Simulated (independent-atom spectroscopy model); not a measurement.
# LiC₁₂: electron-excited X-ray lines

Material: LiC₁₂, density 2.251 g/cm³ (from a DFT-relaxed cell). Simulated for a thin foil from relativistic binary-encounter-Bethe cross sections with tabulated yields, Coster-Kronig feeding and branching; no absorption or detector response. Only a fixed set of main lines is modelled (Kα, Kβ; from Sc Lℓ, Lη, Lα, Lβ1-4,6,15, Lγ1-3; from Gd Mα and Mβ, which are rough), and Siegbahn partners within 80 eV are merged at their weighted mean. Lines under 0.5 % are left out.

Conditions: 200 keV beam, spectrum up to 20 keV.

| energy (keV) | assignment | relative intensity |
| --- | --- | --- |
| 0.277 | C Kα1,2 | 100.0 |

No peak is listed for Li: its lines are not excited, lie outside the range or fall under the cut.
